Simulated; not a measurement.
HfS$_{2}$ in space group Pnnm (No. 58; Hf on 2a, S on 4g) at seven volumes, PBE in a plane-wave PAW code, shape and atoms relaxed at each. At the two largest volumes the cell relaxed from the marcasite-like shape to a nearly tetragonal, rutile-like one (a ≈ b); at the other five, the withheld one included, it stayed marcasite-like. One row is withheld.

| V (Å³/atom) | P (GPa) | gap on the k-mesh (eV) |
|---|---|---|
| 20.420 | 7.21 | 0.13 |
| 21.093 | 4.34 | 0.30 |
| 21.766 | 1.95 | 0.45 |
| 22.440 | 0.00 | 0.58 |
| 23.113 | ? | ? |
| 23.786 | -3.02 | 0.56 |
| 24.459 | -4.86 | 0.64 |

Task: Fit the shown pressures and predict the withheld one.

Result: P = (3/2)B₀(x^(7/2) − x^(5/2))[1 + (3/4)(B′ − 4)(x − 1)] with x = (V₀/V)^(2/3). Least squares on the six rows gives V₀ = 22.439 Å³/atom, B₀ = 63.5 GPa, B′ = 3.76. At V = 23.113, x = 0.9805 and P = -1.78 GPa. The run itself gave -1.58 GPa. The fit joins two structural branches, so its B₀ and B′ are not those of either one.

Task: Do the same for the gap.

Result: A parabola in y = ln(V/V₀) gives E_g = 0.54 + (2.5)y + (-20)y² eV; at y = 0.0296 that is 0.60 eV. The run gave 0.64 eV, so one smooth curve does not hold: the last two rows belong to the rutile-like structure, the withheld one to the marcasite-like.

The cell is a constructed one: a structure type filled with these elements; neither database checked (COD, Materials Project) lists it. Its standing as an ambient phase is unchecked. Symmetry was held in the PBE relaxation; whether a distortion lowers the energy is not shown. The run is not spin-polarised. Scalar-relativistic: spin–orbit coupling is off unless named, which matters more the heavier the elements.

Potentials: the later of the program's two PAW sets.
